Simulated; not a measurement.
A starting guess for CaTiN₂:

```yaml
crystal:
  lattice:
    - [5.89769, 0.00000, 0.00000]
    - [0.00000, 6.96499, 0.00000]
    - [0.00000, 0.00000, 5.61654]
  atoms:
    - { symbol: Ca, position: [0.08300, 0.62500, 0.00000] }
    - { symbol: Ca, position: [0.91700, 0.37500, 0.50000] }
    - { symbol: Ca, position: [0.58300, 0.87500, 0.00000] }
    - { symbol: Ca, position: [0.41700, 0.12500, 0.50000] }
    - { symbol: Ti, position: [0.07800, 0.12500, 0.00000], spin: 1.0 }
    - { symbol: Ti, position: [0.92200, 0.87500, 0.50000], spin: 1.0 }
    - { symbol: Ti, position: [0.57800, 0.37500, 0.00000], spin: 1.0 }
    - { symbol: Ti, position: [0.42200, 0.62500, 0.50000], spin: 1.0 }
    - { symbol: N, position: [0.06800, 0.11200, 0.36500] }
    - { symbol: N, position: [0.93200, 0.88800, 0.86500] }
    - { symbol: N, position: [0.56800, 0.38800, 0.36500] }
    - { symbol: N, position: [0.43200, 0.61200, 0.86500] }
    - { symbol: N, position: [0.09500, 0.64000, 0.39500] }
    - { symbol: N, position: [0.90500, 0.36000, 0.89500] }
    - { symbol: N, position: [0.59500, 0.86000, 0.39500] }
    - { symbol: N, position: [0.40500, 0.14000, 0.89500] }
```

Q: What pressure and largest force component does r²SCAN in a plane-wave PAW code find here?

A: -0.2 GPa and 2.69 eV/Å.

Q: Cell and atoms are relaxed under the start's symmetry. What changes?

A: The volume grows by 1.7 % and the energy changes by -229 meV/atom; space group Pna2_1. Structure at the end of this first relaxation, on a coarse k-mesh:
```yaml
crystal:
  lattice:
    - [6.02474, 0.00000, 0.00000]
    - [0.00000, 7.36378, 0.00000]
    - [0.00000, 0.00000, 5.29010]
  atoms:
    - { symbol: Ca, position: [0.08720, 0.62062, 0.97344] }
    - { symbol: Ca, position: [0.91280, 0.37938, 0.47344] }
    - { symbol: Ca, position: [0.58720, 0.87938, 0.97344] }
    - { symbol: Ca, position: [0.41280, 0.12062, 0.47344] }
    - { symbol: Ti, position: [0.06643, 0.12635, 0.99828] }
    - { symbol: Ti, position: [0.93357, 0.87365, 0.49828] }
    - { symbol: Ti, position: [0.56643, 0.37365, 0.99828] }
    - { symbol: Ti, position: [0.43357, 0.62635, 0.49828] }
    - { symbol: N, position: [0.04480, 0.09293, 0.35292] }
    - { symbol: N, position: [0.95520, 0.90707, 0.85292] }
    - { symbol: N, position: [0.54480, 0.40707, 0.35292] }
    - { symbol: N, position: [0.45520, 0.59293, 0.85292] }
    - { symbol: N, position: [0.11699, 0.66046, 0.43537] }
    - { symbol: N, position: [0.88301, 0.33954, 0.93537] }
    - { symbol: N, position: [0.61699, 0.83954, 0.43537] }
    - { symbol: N, position: [0.38301, 0.16046, 0.93537] }
```

The start of the workflow was typed in or built on a structure type; neither database checked (COD, Materials Project) lists it. COD files the formula under space group No. 31, 59, so this cell is another polymorph or a model. Its standing as an ambient phase is unchecked. Symmetry was held in the r²SCAN relaxation; its stability against distortions is not shown here. The workflow began spin-polarised and lost its moments.

Potentials: the earlier of the program's two PAW sets. The files were generated under PBE; for other functionals the program regenerates the frozen cores, and for LDA and PBEsol the local potential too.
